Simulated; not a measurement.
Given:

AlNi3:
```yaml
crystal:
  lattice:
    - [3.51922, 0.00000, 0.00000]
    - [0.00000, 3.51922, 0.00000]
    - [0.00000, 0.00000, 3.51922]
  atoms:
    - { symbol: Al, position: [0.00000, 0.00000, 0.00000] }
    - { symbol: Ni, position: [0.00000, 0.50000, 0.50000] }
    - { symbol: Ni, position: [0.50000, 0.00000, 0.50000] }
    - { symbol: Ni, position: [0.50000, 0.50000, 0.00000] }
```
The run is spin-polarised; directions of the spins, atom by atom: 0 0 0 0.

This is the PBEsol-relaxed structure.

Question: All from PBEsol (plane waves, PAW), unless another level is named. Predict the formation energy from the elements (no fitted shifts).

Answer: -0.44 eV/atom.

Question: What about the density of states at the Fermi level?

Answer: 0.87 states/eV per atom (mean over ±0.08 eV).

Space group Pm-3m (Cu3Au type). The cell was relaxed with PBEsol under the symmetry of its start. The final state is ferromagnetic, the only order run, not a proven ground state. The references are the lowest solids computed at this level, not always the standard phases.

Potentials: the earlier of the program's two PAW sets. The files were generated under PBE; for other functionals the program regenerates the frozen cores, and for LDA and PBEsol the local potential too.
